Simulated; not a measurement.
MoS2:
```xyz
3
Lattice="1.5632 0.9025 5.9914 -1.5632 0.9025 5.9914 0.0000 -1.8050 5.9914" Properties=species:S:1:pos:R:3 pbc="T T T"
Mo     0.0000     0.0000     0.0003
S      0.0000     0.0000    13.5342
S      0.0000     0.0000    10.4304
```

Relaxed with LDA. Special points in fractions of this cell's reciprocal vectors: Γ (0.000, 0.000, 0.000); T (0.500, 0.500, 0.500); H2 (0.818, 0.182, 0.500); H0 (0.500, -0.182, 0.182); L (0.500, 0.000, 0.000); S0 (0.341, -0.341, 0.000); S2 (0.659, 0.000, 0.341); F (0.500, 0.000, 0.500).

List the band energies nearest the valence-band maximum at these points for the unnamed program at the LDA level (PAW).

In eV from the valence-band maximum; about four levels below and three above (degenerate sets whole), none deeper than 8.9 eV; points with the same levels are listed once.

| k | below | above |
|---|---|---|
| Γ | -2.35 -2.35 -1.47 -1.13 | 1.99 1.99 2.45 2.45 |
| T | -3.51 -3.51 -2.31 -2.31 0.00 | 2.12 2.12 2.26 2.26 |
| H2 | -4.51 -3.98 -2.91 -0.87 | 1.03 2.08 3.01 |
| L | -4.15 -2.44 -1.63 -1.60 | 1.62 1.97 3.36 |
| S0 | -4.52 -3.86 -2.99 -0.85 | 0.99 2.09 2.98 |
| F | -4.04 -3.16 -1.87 -1.41 | 1.56 2.14 2.89 |

Space group R3m. The LDA relaxation kept the symmetry of its start; of distortions, only those at the zone centre were tested. No spin polarisation was allowed. A crystal of weakly bound layers computed without a dispersion correction: the cell and the soft elastic constants depend strongly on that. Scalar-relativistic: spin–orbit coupling is off unless named, which matters more the heavier the elements.

Potentials: the later of the program's two PAW sets.
